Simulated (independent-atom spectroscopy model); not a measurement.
Electron backscattering and penetration of Ba₂LuCu₃O₇

Material: Ba₂LuCu₃O₇, density 7.11 g/cm³ (from a DFT-relaxed cell). Monte Carlo simulation with 6000 electron tracks, free-atom Dirac elastic cross sections and the Joy-Luo stopping power; no straggling, secondaries or channelling.

Beam tilt 45° from the normal.

| beam (keV) | backscatter coefficient | mean exit energy / beam energy | depth holding 99 % of tracks (nm) | median deposition depth (nm) | radius holding 90 % of exits (nm) |
| --- | --- | --- | --- | --- | --- |
| 5 | 0.43 | 0.73 | 140 | 37 | 80 |
| 7 | 0.45 | 0.73 | 230 | 62 | 140 |
| 10 | 0.45 | 0.75 | 400 | 110 | 230 |

Run: 0.49 s of CPU time on 1 thread of Intel(R) Xeon(R) Processor @ 2.60GHz (shared host), peak memory 0.87 GiB.
